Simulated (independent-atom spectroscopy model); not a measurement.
**Electron backscattering and penetration of NdCu₉Sn₄**

Material: NdCu₉Sn₄, density 8.529 g/cm³ (from a DFT-relaxed cell). Monte Carlo simulation with 6000 electron tracks, free-atom Dirac elastic cross sections and the Joy-Luo stopping power; no straggling, secondaries or channelling.

Beam tilt 70° from the normal.

```
beam (keV)  backscatter coefficient  mean exit energy / beam energy  depth holding 99 % of tracks (nm)  median deposition depth (nm)  radius holding 90 % of exits (nm)
         7                     0.60                            0.81                                180                            43                                110
        15                     0.62                            0.83                                600                           150                                340
        50                     0.63                            0.84                               4500                          1200                               2500
```

Run: 1.6 s of CPU time on 1 thread of Intel(R) Xeon(R) Processor @ 2.60GHz (shared host), peak memory 0.87 GiB.
